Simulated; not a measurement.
The relaxed structure here is a generated cell of ZrC: the first start was made by placing the elements on the sites of a structure type, and the end was not matched to a known phase here, so it may be hypothetical. Known forms of ZrC include space group No. 225.

A relaxed structure of ZrC. Space group I4₁md (No. 109). Method: PBEsol (plane waves to 420 eV, PAW, scalar-relativistic).

```xyz
4
Lattice="-1.5158 1.5158 5.7126 1.5158 -1.5158 5.7126 1.5158 1.5158 -5.7126" Properties=species:S:1:pos:R:3 pbc="T T T"
Zr     0.0000     0.0000     0.0480
Zr     0.0000     1.5158     2.9044
C      0.0000     0.0000     4.7049
C      1.5158     0.0000     1.8485
```

```json
{
 "volume_per_atom": "13.13 Å³",
 "density": "6.53 g/cm³",
 "band_gap": "no gap (metallic)",
 "Density of states at the Fermi level": "about 0.28 states/eV/atom (0.05 eV Fermi–Dirac broadening, 21×21×21 k-mesh)",
 "shortest_distances": "C–Zr 2.35 Å; Zr–Zr 3.03 Å; C–C 3.03 Å",
 "k-mesh": "21×21×21"
}
```

Band energies at high-symmetry points (eV from the Fermi level; labels of this space group; no spin-orbit coupling), from −5 eV up to 4.0 eV:

| point | energies |
|---|---|
| Γ | -4.43 -1.95 -0.72 -0.58 -0.39 -0.39 0.34 0.34 |
| X | -3.72 -3.72 -3.04 -3.04 -1.13 -1.13 1.79 1.79 |
| P | -3.87 -3.87 -2.72 -2.72 -1.40 -1.40 1.96 1.96 |
| N | -4.39 -3.44 -1.41 -1.08 -0.37 -0.21 -0.20 1.38 3.40 |
| M | -2.93 -2.93 -1.12 -1.12 -1.05 -1.05 1.37 1.37 |
| S | -4.36 -3.48 -1.32 -1.05 -0.69 -0.22 -0.05 1.57 3.12 |
| S0 | -4.36 -3.48 -1.32 -1.05 -0.69 -0.22 -0.05 1.57 3.12 |
| R | -3.75 -3.75 -2.98 -2.98 -1.11 -1.11 1.78 1.78 |

No spin polarisation in the result.

The run could not lose the symmetry of its start: the end is stationary, and may be a saddle point rather than a minimum.
